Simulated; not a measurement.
CHF3 on a (110) slab of W (Im-3m (No. 229)), 3 planes, outer planes W (top) and W (bottom), 1 a cell of 28.2 Å², relaxed and still whole (its atoms last):

```xyz
17
Lattice="5.4722 0.0000 0.0000 -1.8241 5.1592 0.0000 0.0000 0.0000 24.3332" Properties=species:S:1:pos:R:3 pbc="T T T"
W     0.9120    1.2898    8.0000
W     0.0000    3.8694    8.0000
W     3.6481    1.2898    8.0000
W     2.7361    3.8694    8.0000
W     1.8249    2.5796   10.1848
W     2.7351    0.0014   10.1829
W    -0.9116    2.5793   10.1827
W    -0.0010    0.0011   10.1850
W     2.7355    3.8700   12.3698
W     3.6475    1.2910   12.3615
W    -0.0010    3.8704   12.3527
W     0.9124    1.2918   12.3802
F     0.8309    1.2592   15.5475
C     0.6857    0.0077   16.0670
F    -0.6288   -0.3030   16.0423
F     1.1003    0.0344   17.3429
H     1.2650   -0.7141   15.4712
```

The calculation used DFT PBE+D3(BJ), scalar-relativistic, plane waves, PAW. Settings: cutoff 420 eV, Γ-centred mesh 4×4×1 on the computed 17-atom cell, Gaussian smearing of 0.10 eV; no spin polarisation. A dipole correction removes the field between periodic images along c.

It binds with 0.25 eV a molecule against the clean slab and the free molecule (no zero-point or thermal terms); its shortest contact is F–W 3.17 Å. Take first-order desorption with no barrier to adsorption, no reaction on the face and an assumed prefactor of 10^13 s⁻¹.

(1) How long does a molecule stay at 573 K?

(2) Where does its peak lie in a desorption experiment heated at 1 K/s?

(3) Is this physisorption or chemisorption?

Spin polarisation was left out, and a magnetic state may lie lower.

Answers

(1) τ = ν⁻¹·exp(E/k_BT) with k_BT = 0.0494 eV: E/k_BT = 5.1, so τ ≈ 2×10^-11 s. At about one hit a site a second (10⁻⁶ mbar) the coverage is near τ × 1 s⁻¹, so a layer needs more than atmospheric pressure.

(2) The peak obeys E/(k_B·T_p²) = (ν/β)·exp(−E/k_BT_p). Solving gives T_p ≈ 93 K (E/k_BT_p = 31.0). An error of 0.1 eV in E moves it by about 37 K, and larger molecules have larger prefactors, which lowers it.

(3) The tightest contact, F–W 3.17 Å, is 1.45 times the sum of covalent radii, and deformation and lateral interaction add up to -0.03 eV; about 0.02 e cross the plane between them. This is physisorption.

Wall-clock times, where recorded: PBE+D3(BJ) cell relaxation, 1.4 s; PBE+D3(BJ) single point (3 runs, 5 to 17 atoms), 2.3 to 14 s each; PBE+D3(BJ) relaxation (4 runs, 5 to 17 atoms), 15 s to 8.3 min each. They ran on 4 threads of Intel Xeon 6975P-C (Granite Rapids) or Intel Xeon Platinum 8488C (Sapphire Rapids). Launch command of the longest: `dft run input.yaml --threads 4 --pin off --max-ram 10240MiB --backend cpu --events-out ev --progress --plain --runs-dir out`. The times give a sense of scale, and aren't a controlled comparison. The hosts were shared with other jobs. The program was a development build.
